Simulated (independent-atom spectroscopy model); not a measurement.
## X-ray reflectivity of La₂O₃ / Fe / SiO₂

Simulated: specular X-ray reflectivity by Parratt recursion with Névot-Croce roughness and Henke factors; no beam divergence or background; θ is the grazing angle of incidence, not 2θ. Photon energy 17479.3 eV; layers from the top.

```csv
layer,density (g/cm³),thickness (nm),roughness of its top (nm)
La₂O₃,6.47,21.9,0.58
Fe,6.92,9.72,0.98
SiO₂,2.2,substrate,0.29
```

```tsv
θ (°)	log₁₀ R
0.06	-0.01
0.07	-0.02
0.08	-0.02
0.09	-0.02
0.1	-0.03
0.11	-0.03
0.12	-0.04
0.13	-0.05
0.14	-0.07
0.15	-0.10
0.16	-0.25
0.17	-1.96
0.18	-0.56
0.19	-0.63
0.2	-1.32
0.21	-2.10
0.22	-1.20
0.23	-1.18
0.24	-1.54
0.25	-2.53
0.26	-2.14
0.27	-1.74
0.28	-1.77
0.29	-2.16
0.3	-3.35
0.31	-2.51
0.32	-2.04
0.33	-1.96
0.34	-2.15
0.35	-2.71
0.36	-5.27
0.37	-2.76
0.38	-2.38
0.39	-2.34
0.4	-2.55
0.41	-3.13
0.42	-4.59
0.43	-3.12
0.44	-2.77
0.45	-2.74
0.46	-2.98
0.47	-3.68
0.48	-4.41
0.49	-3.28
0.5	-2.98
0.51	-2.95
0.52	-3.17
0.53	-3.78
0.54	-5.08
0.55	-3.62
0.56	-3.25
0.57	-3.19
0.58	-3.35
0.59	-3.83
0.6	-5.47
0.61	-4.09
0.62	-3.60
0.63	-3.48
0.64	-3.59
0.65	-4.00
```

The reflectivity stays below one half from 0.17° on. Away from its ends the grid shows 9 minima deeper than 0.02 in log₁₀ R, and log₁₀ R is -4.0 at 0.65°.
